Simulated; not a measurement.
P:
```
P
1.0
   -3.01249     3.01249     3.01249
    3.01249    -3.01249     3.01249
    3.01249     3.01249    -3.01249
P
4
Direct
  0.00000   0.25000   0.50000
  0.25000   0.50000   0.00000
  0.50000   0.00000   0.25000
  0.25000   0.25000   0.25000
```

Relaxed with PBEsol. Special points in fractions of this cell's reciprocal vectors: Γ (0.000, 0.000, 0.000); H (0.500, -0.500, 0.500); N (0.000, 0.000, 0.500); P (0.250, 0.250, 0.250).

Question: List the band energies nearest the Fermi level at these points for the unnamed program at the PBEsol level (PAW).

Answer: In eV from the Fermi level; about four levels below and three above (degenerate sets whole), none deeper than 8.9 eV; points with the same levels are listed once.

```csv
k,below,above
Γ,-5.99 -5.99 -2.79 -2.79 -2.79,1.72 1.79 1.79 1.79
H,-1.12 -0.90 -0.90 -0.90,1.87 1.87 1.87
N,-2.07 -1.59 -0.21 -0.13,1.86 2.89 4.18
P,-2.82 -2.82 -1.17 -1.17,1.90 1.90 2.84 2.84
```

Space group I4_132. The start of the workflow was typed in or built on a structure type; neither database checked (COD, Materials Project) lists it. It is not the phase usual at ambient conditions (space group No. 64). The cell was relaxed with PBEsol under the symmetry of its start. At this level the phase is dynamically unstable (imaginary phonons). The volume moved by 30 % from the start of the relaxation.

Potentials: the earlier of the program's two PAW sets. The files were generated under PBE; for other functionals the program regenerates the frozen cores, and for LDA and PBEsol the local potential too.
